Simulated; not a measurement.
Simulated powder pattern, Cu Kα, λ = 1.54184 Å (kinematic, ideal powder, no thermal factors, no anomalous dispersion; the 30 strongest lines at most, above 1 %, up to 2θ = 90°):

| 2θ (°) | d (Å) | I/Imax (%) |
|---|---|---|
| 14.58 | 6.077 | 4.0 |
| 20.16 | 4.404 | 12 |
| 24.84 | 3.585 | 100 |
| 27.92 | 3.196 | 8.2 |
| 28.94 | 3.085 | 16 |
| 29.39 | 3.039 | 11 |
| 31.52 | 2.838 | 11 |
| 35.53 | 2.527 | 9.9 |
| 35.81 | 2.507 | 9.3 |
| 40.65 | 2.220 | 16 |
| 40.98 | 2.202 | 13 |
| 41.72 | 2.165 | 20 |
| 43.64 | 2.074 | 15 |
| 45.09 | 2.011 | 14 |
| 47.56 | 1.912 | 6.2 |
| 48.88 | 1.863 | 21 |
| 49.46 | 1.843 | 18 |
| 50.95 | 1.792 | 6.8 |
| 52.94 | 1.729 | 5.3 |
| 54.47 | 1.684 | 11 |
| 59.78 | 1.547 | 5.9 |
| 61.71 | 1.503 | 3.8 |
| 66.41 | 1.408 | 5.0 |
| 68.00 | 1.379 | 7.6 |
| 71.12 | 1.326 | 6.2 |
| 75.21 | 1.263 | 4.4 |
| 78.09 | 1.224 | 4.4 |
| 80.90 | 1.188 | 5.1 |
| 82.83 | 1.165 | 4.3 |
| 83.36 | 1.159 | 5.2 |

The pattern belongs to a structure relaxed with PBE in a plane-wave PAW code.

Problem. Which compound is it?
A) MgS, rock salt
B) NbNO, Pca2_1 (Nb on 4a, O on 4a, N on 4a)
C) Hf, hcp (Mg type)
D) HfS2, Pca2_1 (Hf on 4a, S on 4a, S on 4a)

Solution. D, HfS2, Pca2_1 (Hf on 4a, S on 4a, S on 4a)

Problem. Give the lattice parameters.

Solution. a = 6.392 Å, b = 6.077 Å, c = 6.170 Å.

The start of the workflow was typed in or built on a structure type; neither database checked (COD, Materials Project) lists it. Its standing as an ambient phase is unchecked. The PBE relaxation kept the symmetry of its start; its stability against distortions is not shown here. The run is not spin-polarised. Scalar-relativistic: spin–orbit coupling is off unless named, which matters more the heavier the elements.

Potentials: the earlier of the program's two PAW sets.
